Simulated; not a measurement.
# A decomposition energy, worked out: NaHfO

Computed with an electronic-structure code, DFT PBE, scalar-relativistic, plane waves, PAW. Settings: cutoff 420 eV, Γ-centred meshes spaced at most about 0.3 Å⁻¹, and about 0.25 Å⁻¹ or finer for metals (2π included), Gaussian smearing. No spin polarisation.

Formation energies are uncorrected and refer to the elements' standard structures at the same level (O₂ as a molecule).

Temperature and zero-point effects are left out. Spin–orbit coupling, which can matter for Hf, is left out.

A trial structure of NaHfO (reached from: a relaxed cell, shaken at random and relaxed again; relaxed: space group Pmm2 (No. 25), a = 3.165 Å, b = 5.441 Å, c = 6.501 Å) has a formation energy of -1.402 eV/atom. At its composition the lowest mixture among the elements and 6 reference phases computed alike (others may be missing) consists of these:

```tsv
phase	source	ΔE_f (eV/atom)
Na (solid)	element	-0.001
Hf (solid)	element	-0.001
HfO2 (P2_1/c)	COD	-3.461
```

The lowest database cells of Na (-0.001) and Hf (-0.001) lie slightly below the reference, hence the non-zero entries.

Question: Write the balanced decomposition and find its energy per atom, per formula unit and per mole of formula units.

Answer: Balancing Na, Hf and O gives 2 NaHfO → 2 Na + Hf + HfO2. The left side holds 6 atoms, and the products take 2/6 (Na), 1/6 (Hf) and 3/6 (HfO2) of them. The mixture therefore lies at 2/6 × (-0.001) + 1/6 × (-0.001) + 3/6 × (-3.461) = -1.731 eV/atom. The reaction energy is -1.731 − (-1.402) = -0.329 eV/atom. Times 3 atoms that is -0.987 eV per NaHfO, and times 96.485 it is -95 kJ per mole of NaHfO. Decomposition is downhill, so the trial structure is unstable against this mixture.
